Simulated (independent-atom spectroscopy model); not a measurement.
Calculated for a thin film: kinematic factor at the mean atomic weight, Rutherford cross section in the laboratory frame with L'Ecuyer screening, area = atoms × cross section. Energy loss, isotope splitting and nuclear resonances are left out, resolution is ideal, and atoms about as light as the ion give no peak. Conditions: 1.5 MeV ⁴He ions, scattering angle 170°.

Q: Which composition gives this spectrum?

| energy (keV) | relative intensity |
| --- | --- |
| 829 | 36.1 |
| 1376 | 100.0 |

In this model the signal per atom, relative to the largest, is 0.0301 for the peak at 829, 1.00 for the peak at 1376.

A. Al₂W
B. Al₁₂W
C. Al₄W
D. Al₅W

A: B. Assignments: 829 Al, 1376 W. Intensity over signal per atom gives Al 36.1/0.0301 ≈ 1200, W 100.0/1.00 ≈ 100, in the ratio 12 : 1.
